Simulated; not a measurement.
Task: Monolayer Ti2NTe2 (M2XT2 MXene (fcc sites)-type, P-3m1 in the vacuum cell, 5 atoms) is relaxed with DFT-PBE with PAW potentials. What in-plane lattice and thickness result?

Result: a = 3.313 Å; 6.20 Å between the outermost nuclei.

Electronic character: metallic. Work function: 4.36 eV. Gap with spin–orbit coupling: none. Highest zone-centre frequency: 486 cm⁻¹. Dynamical stability at Γ: no clearly imaginary mode.

The layer was typed in or built on a layer type; whether it exists free-standing was not checked. Symmetry was held in the PBE relaxation. The workflow began spin-polarised and lost its moments. As this level gives no gap, phonon frequencies hold no LO–TO term and depend on the k-mesh and smearing (Fermi–Dirac, 0.1 eV here). Scalar-relativistic: spin–orbit coupling is off unless named, which matters more the heavier the elements.

Potentials: the later of the program's two PAW sets.
